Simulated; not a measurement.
An input:

Input:
```yaml
crystal:
  lattice:
    - [4.2200630139, 0.0, 0.0]
    - [0.0, 4.4803307709, 0.0]
    - [0.0, 0.0, 2.7957403435]
  atoms:
    - { symbol: Co, position: [0.7300470655, 0.6748750313, 0.0] }
    - { symbol: Co, position: [0.2300470655, 0.8251249687, 0.5] }
    - { symbol: Co, position: [0.2699529345, 0.3251249687, 0.0] }
    - { symbol: Co, position: [0.7699529345, 0.1748750313, 0.5] }
    - { symbol: N, position: [0.0, 0.0, 0.0] }
    - { symbol: N, position: [0.5, 0.5, 0.5] }
kpoints:
  mp_grid: { grid: [10, 9, 15] }
basis: { xc_grid: 2 }
hamiltonian:
  xc: pbesol
  pseudopotentials: { kind: paw }
scf:
  occupations: { method: gaussian, width: 0.05 }
relax:
  f_tol: 0.002
  max_steps: 60
  cell: { stress_tol: 0.03 }
output: { eigenvalues: true }
```

**Question.** How many symmetry operations and irreducible k-points will the run report?

**Answer.** 8 operations, 240 of 1350 k-points.

**Question.** With a cutoff of 420 eV, how many plane waves at Γ?

**Answer.** 1033.

It took roughly 2.5 core-minutes on shared server cores.

Space group Pnnm. The workflow started from an entry of the Crystallography Open Database (COD). Whether it is the stable phase at ambient conditions was not checked. The cell was relaxed with PBEsol under the symmetry of its start; whether a distortion lowers the energy is not shown. The run is not spin-polarised.

Potentials: the later of the program's two PAW sets.

The program is a plane-wave DFT code.
